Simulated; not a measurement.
Input:

Input:
```yaml
crystal:
  lattice:
    - [5.40284305, 0.0, 0.0]
    - [0.0, 5.40284305, 0.0]
    - [0.0, 0.0, 5.40284305]
  atoms:
    - { symbol: Fe, position: [0.0, 0.0, 0.0] }
    - { symbol: Fe, position: [0.5, 0.5, 0.0] }
    - { symbol: Fe, position: [0.0, 0.5, 0.5] }
    - { symbol: Fe, position: [0.5, 0.0, 0.5] }
    - { symbol: S, position: [0.3849978229, 0.3849978229, 0.3849978229] }
    - { symbol: S, position: [0.8849978229, 0.1150021771, 0.6150021771] }
    - { symbol: S, position: [0.6150021771, 0.8849978229, 0.1150021771] }
    - { symbol: S, position: [0.1150021771, 0.6150021771, 0.8849978229] }
    - { symbol: S, position: [0.6150021771, 0.6150021771, 0.6150021771] }
    - { symbol: S, position: [0.1150021771, 0.8849978229, 0.3849978229] }
    - { symbol: S, position: [0.3849978229, 0.1150021771, 0.8849978229] }
    - { symbol: S, position: [0.8849978229, 0.3849978229, 0.1150021771] }
kpoints:
  mp_grid: { grid: [3, 3, 3] }
hamiltonian:
  xc: hse06
  pseudopotentials: { kind: paw }
scf:
  n_extra_bands: 12
  occupations: { method: fixed }
output:
  eigenvalues: true
  eigenstates:
    e_range: [-9.0, 9.4]
    kpoints:
      - [0.0, 0.0, 0.453125]  # VBM
      - [0.0, 0.0, 0.0]  # CBM
      - [0.0, 0.0, 0.0]  # GAMMA
      - [0.5, 0.5, 0.5]  # R
      - [0.5, 0.5, 0.0]  # M
      - [0.0, 0.5, 0.0]  # X
      - [0.5, 0.0, 0.0]  # X_1
```

Output (shortened):

```
Pseudopotential: Fe, paw, valence charge 16
Pseudopotential: S, paw, valence charge 6
Functional definition: HSE06
davidson cushion auto → on  (no smearing: the cushion is to keep the highest requested band from converging to the state above it …
Crystal: 12 atoms, lattice volume = 157.713 Å³
Basis set: ecut = 420 eV, 3071 PW (Γ)
Bands: 68, of which v1, the nominal top of the filled ones, is band 56 counted from 1 (55 counted from 0)
Symmetry: 24 space group operations
Space group: Pa-3 (ITA 205), of the structure as read, at distance tolerance 5.4e-5 Å
k-points: 4 of 27
SCF iter   1: F=—  HF=-25144.670540 eV  |F-HF|=—  |Δ(HF+E_count)|=         —  Δρ=4.47e-3  dr2=1.09e-2  ethr=1.77e-3  ⟨swp⟩=6.0  Hψ=1282  notcnv=0
preconditioner: auto → none
SCF iter   2: F=—  HF=-25144.681323 eV  |F-HF|=—  |Δ(HF+E_count)|=   1.08e-2  Δρ=5.10e-3  dr2=3.33e-2  ethr=9.71e-6  ⟨swp⟩=5.0  Hψ=1093  notcnv=0
SCF iter   3: F=—  HF=-25144.688089 eV  |F-HF|=—  |Δ(HF+E_count)|=   6.77e-3  Δρ=7.95e-3  dr2=9.83e-2  ethr=9.71e-6  ⟨swp⟩=4.2  Hψ=905  notcnv=0  recentre
iter 4 solved again at ethr=4.05e-7 eV; its pass at ethr=9.71e-6 eV (dr2=4.53e-4 eV) is discarded
SCF iter   4: F=—  HF=-25144.678316 eV  |F-HF|=—  |Δ(HF+E_count)|=   9.77e-3  Δρ=1.09e-3  dr2=4.44e-4  ethr=4.05e-7  ⟨swp⟩=3.0  Hψ=1383  notcnv=0
SCF iter   5: F=-25144.678880 eV  HF=-25144.678871 eV  |F-HF|=8.82e-6  |Δ(HF+E_count)|=   5.55e-4  Δρ=1.60e-4  dr2=1.68e-5  ethr=3.96e-7  ⟨swp⟩=3.0  Hψ=671  notcnv=0
SCF 1 stopped early in 5 iterations: F = -25144.678880 eV  dr2 = 1.68e-5
Crystal: 12 atoms, lattice volume = 157.713 Å³
Exchange kernel: α = 0.2500, screened, ω = 0.2079 Å⁻¹, Wigner–Seitz truncation, v(0) = 1035.9478 eV·Å³, q-mesh 3×3×3, nearest image of the exchange supercell L …
Frozen-core exchange: fock
SCF iter   1: F=—  HF=-25140.670840 eV  |F-HF|=—  |Δ(HF+E_count)|=         —  Δρ=2.10e-2  dr2=2.08e-1  ethr=1.50e-7  ⟨swp⟩=8.5  Hψ=1807  notcnv=0
preconditioner: auto → none
SCF iter   2: F=—  HF=-25140.618416 eV  |F-HF|=—  |Δ(HF+E_count)|=   5.24e-2  Δρ=1.49e-2  dr2=2.20e-1  ethr=1.50e-7  ⟨swp⟩=7.0  Hψ=1489  notcnv=0
SCF iter   3: F=—  HF=-25140.684111 eV  |F-HF|=—  |Δ(HF+E_count)|=   6.57e-2  Δρ=2.28e-2  dr2=7.76e-1  ethr=1.50e-7  ⟨swp⟩=8.0  Hψ=1578  notcnv=0  recentre
SCF iter   4: F=—  HF=-25140.576810 eV  |F-HF|=—  |Δ(HF+E_count)|=   1.07e-1  Δρ=2.25e-3  dr2=1.96e-1  ethr=1.50e-7  ⟨swp⟩=7.0  Hψ=1520  notcnv=0
SCF iter   5: F=—  HF=-25141.288462 eV  |F-HF|=—  |Δ(HF+E_count)|=   7.12e-1  Δρ=7.79e-3  dr2=4.93e-2  ethr=1.50e-7  ⟨swp⟩=7.5  Hψ=1549  notcnv=0
SCF iter   6: F=—  HF=-25141.377211 eV  |F-HF|=—  |Δ(HF+E_count)|=   8.87e-2  Δρ=4.15e-3  dr2=1.52e-2  ethr=1.50e-7  ⟨swp⟩=6.8  Hψ=1360  notcnv=0
SCF iter   7: F=-25141.390019 eV  HF=-25141.390094 eV  |F-HF|=7.48e-5  |Δ(HF+E_count)|=   1.29e-2  Δρ=5.26e-4  dr2=1.50e-4  ethr=1.50e-7  ⟨swp⟩=7.0  Hψ=1365  notcnv=0
SCF 2 stopped early in 7 iterations: F = -25141.390019 eV  dr2 = 1.50e-4
hybrid outer 1: dexx = +1.281e0 eV, tail = 2.86e-3 eV
Crystal: 12 atoms, lattice volume = 157.713 Å³
Exchange kernel: α = 0.2500, screened, ω = 0.2079 Å⁻¹, Wigner–Seitz truncation, v(0) = 1035.9478 eV·Å³, q-mesh 3×3×3, nearest image of the exchange supercell L …
Frozen-core exchange: fock
SCF iter   1: F=—  HF=-25141.395364 eV  |F-HF|=—  |Δ(HF+E_count)|=         —  Δρ=2.25e-4  dr2=2.38e-5  ethr=1.28e-5  ⟨swp⟩=3.2  Hψ=680  notcnv=0
preconditioner: auto → none
SCF iter   2: F=—  HF=-25141.395409 eV  |F-HF|=—  |Δ(HF+E_count)|=   4.46e-5  Δρ=1.67e-4  dr2=1.83e-5  ethr=1.81e-8  ⟨swp⟩=5.0  Hψ=1065  notcnv=0
SCF iter   3: F=—  HF=-25141.395416 eV  |F-HF|=—  |Δ(HF+E_count)|=   7.02e-6  Δρ=1.50e-4  dr2=3.40e-5  ethr=1.55e-8  ⟨swp⟩=4.0  Hψ=801  notcnv=0
iter 4 solved again at ethr=8.59e-10 eV; its pass at ethr=1.55e-8 eV (dr2=9.62e-7 eV) is discarded
SCF iter   4: F=—  HF=-25141.395409 eV  |F-HF|=—  |Δ(HF+E_count)|=   6.60e-6  Δρ=3.73e-5  dr2=1.05e-6  ethr=8.59e-10  ⟨swp⟩=3.0  Hψ=1341  notcnv=0
SCF iter   5: F=-25141.395409 eV  HF=-25141.395409 eV  |F-HF|=1.40e-8  |Δ(HF+E_count)|=   3.40e-7  Δρ=7.85e-6  dr2=3.19e-8  ethr=8.59e-10  ⟨swp⟩=3.2  Hψ=640  notcnv=0
SCF 3 converged in 5 iterations: F = -25141.395409 eV  dr2 = 3.19e-8
hybrid outer 2: dexx = +3.856e-5 eV, tail = 2.47e-6 eV, Δε = 5.54e-3 eV (about 2.10e-4 eV left of the loop's levels)
Crystal: 12 atoms, lattice volume = 157.713 Å³
Exchange kernel: α = 0.2500, screened, ω = 0.2079 Å⁻¹, Wigner–Seitz truncation, v(0) = 1035.9478 eV·Å³, q-mesh 3×3×3, nearest image of the exchange supercell L …
Frozen-core exchange: fock
SCF iter   1: F=—  HF=-25141.395414 eV  |F-HF|=—  |Δ(HF+E_count)|=         —  Δρ=1.63e-5  dr2=1.81e-7  ethr=1.10e-8  ⟨swp⟩=2.0  Hψ=600  notcnv=0
preconditioner: auto → none
SCF iter   2: F=—  HF=-25141.395414 eV  |F-HF|=—  |Δ(HF+E_count)|=   2.15e-7  Δρ=1.72e-5  dr2=2.43e-7  ethr=1.13e-10  ⟨swp⟩=4.2  Hψ=908  notcnv=0
SCF iter   3: F=—  HF=-25141.395414 eV  |F-HF|=—  |Δ(HF+E_count)|=   1.80e-8  Δρ=1.29e-5  dr2=1.84e-7  ethr=1.13e-10  ⟨swp⟩=4.2  Hψ=829  notcnv=0
iter 4 solved again at ethr=4.50e-12 eV; its pass at ethr=1.13e-10 eV (dr2=5.04e-9 eV) is discarded
SCF iter   4: F=-25141.395414 eV  HF=-25141.395414 eV  |F-HF|=4.56e-9  |Δ(HF+E_count)|=   3.77e-8  Δρ=2.80e-6  dr2=4.71e-9  ethr=4.50e-12  ⟨swp⟩=4.2  Hψ=1348  notcnv=0
SCF 4 converged in 4 iterations: F = -25141.395414 eV  dr2 = 4.71e-9
hybrid outer 3: dexx = +3.763e-7 eV, tail = 1.55e-8 eV, Δε = 5.47e-4 eV (about 6.58e-5 eV left of the loop's levels)
NSCF: frozen V_eff on 7 k-points
hybrid SCF converged: 3 outer / 16 inner (+5 warm-up), last move |dexx| = 3.76e-7 eV, tail = 1.55e-8 eV
Stability not checked (fock_operator)
Free energy (F): -25141.395414 eV
Frozen-core exchange: fock
Harris-Foulkes:  -25141.395414 eV  (|F-HF|=4.56e-9)
Internal energy: -25141.395414 eV  (E = F + TS)
E sigma→0 (E₀):  -25141.395414 eV
Fermi energy:    11.556192 eV
--- Per-component energies (eV) ---
  E_band       = -1154.365531
  E_kinetic    = 2296.445712
  E_local      = -11927.351915  (includes V_loc(G=0)·N_el)
  E_nonlocal   = 1091.342112
  E_hartree    = 5097.829011
  E_xc         = -1012.862876
  E_vxc        = -1060.064464  (∫ρ·V_xc dr)
  E_exx        = -388.152299  (= α·E_x^exact, valence–valence)
  E_paw        = -10125.852840  (= ΣΔE_a)
  E_vpaw       = -974.101026  (= ΣTr[D̂ρ^β])
  E_aug_tail   = 0.003272  (compensation charges beyond the density's cutoff)
  E_ewald      = -10171.233923
  E_core_change = -1.561667  (= ΣΔE_core)
  E_smearing   =  0.000000  (= −TS)
  E_closure    = 0.000000  (closes the sum)
  Σ components = -25141.395414   (vs F -25141.395414, Δ=0.00e0)
  [band-id]    e_kinetic+e_local+e_nonlocal+2·e_hartree+e_vxc+2·e_exx+e_vpaw+e_augmentation_tail = -1154.372886   (vs E_band -1154.365531, Δ=-7.35e-3)
--- Band table (eV) ---
  k-point 0: bands = ["-79.0488", "-79.0488", "-79.0488", "-79.0486", "-43.5876", "-43.5876", "-43.5876", "-43.5876", "-43.5876", "-43.5867", "-43.5867", "-43.5867", "-43.3506", "-43.3506", "-43.3506", "-43.3493", "-6.2454", "-3.8948", "-3.8948", "-3.8948", …
  k-point 1: bands = ["-79.0487", "-79.0487", "-79.0487", "-79.0486", "-43.5877", "-43.5877", "-43.5876", "-43.5875", "-43.5874", "-43.5870", "-43.5870", "-43.5868", "-43.3507", "-43.3507", "-43.3504", "-43.3498", "-5.8006", "-4.6848", "-3.8075", "-3.8034", …
  k-point 2: bands = ["-79.0487", "-79.0487", "-79.0487", "-79.0486", "-43.5878", "-43.5878", "-43.5877", "-43.5875", "-43.5874", "-43.5873", "-43.5871", "-43.5870", "-43.3508", "-43.3506", "-43.3506", "-43.3501", "-5.3857", "-4.4041", "-4.4008", "-3.9316", …
  k-point 3: bands = ["-79.0487", "-79.0487", "-79.0487", "-79.0487", "-43.5878", "-43.5878", "-43.5878", "-43.5877", "-43.5874", "-43.5874", "-43.5872", "-43.5872", "-43.3507", "-43.3507", "-43.3507", "-43.3504", "-5.0163", "-4.2636", "-4.2453", "-4.2453", …
```

Cost: very roughly 2.1 core-minutes on shared cores.

The points marked VBM and CBM come from a semilocal run.

Symmetry was held in the r²SCAN relaxation. The run is not spin-polarised.

Potentials: the later of the program's two PAW sets.

The program is a plane-wave DFT code.
